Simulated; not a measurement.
Ge:
```
CELL_PARAMETERS angstrom
      6.02546     0.00000     0.00000
      0.00000     7.48685     0.00000
      0.00000     0.00000    29.00000
ATOMIC_POSITIONS crystal
  Ge 0.50000 0.36009 0.52367
  Ge 0.50000 0.63991 0.47633
  Ge 0.79729 0.16210 0.49665
  Ge 0.79729 0.83790 0.50335
  Ge 0.20271 0.16210 0.49665
  Ge 0.20271 0.83790 0.50335
```
The layer is periodic in x and y and isolated along z.

Relaxed with PBE.

Question: Tabulate the total density of states from plane-wave PAW PBE.

Answer: States/eV per cell of 6 atoms, means over 0.25 eV bins, energy of the bin centre from the Fermi level.

```
E (eV)  total
------  -----
-7.90    2.38
-7.65    2.63
-7.40    1.23
-7.15    1.09
-6.90    1.65
-6.65    1.90
-6.40    1.22
-6.15    0.92
-5.90    0.99
-5.65    1.08
-5.40    0.86
-5.15    0.85
-4.90    1.04
-4.65    1.01
-4.40    0.83
-4.15    0.77
-3.90    1.62
-3.65    2.99
-3.40    2.12
-3.15    1.85
-2.90    2.20
-2.65    3.98
-2.40    5.34
-2.15    4.57
-1.90    5.66
-1.65    5.49
-1.40    3.25
-1.15    3.83
-0.90    3.19
-0.65    1.90
-0.40    0.75
-0.15    0.52
0.10     3.61
0.35     4.77
0.60     1.88
0.85     3.97
1.10     3.24
1.35     3.98
1.60     3.07
1.85     4.09
2.10     5.48
2.35     3.35
2.60     3.44
2.85     2.64
3.10     1.85
3.35     5.13
3.60     4.13
3.85     5.90
```

Space group P2/m. The layer was typed in or built on a layer type; whether it exists free-standing was not checked. The cell was relaxed with PBE under the symmetry of its start; its stability against distortions is not shown here. Spin–orbit coupling is left out wherever it is not named.

Potentials: the later of the program's two PAW sets.
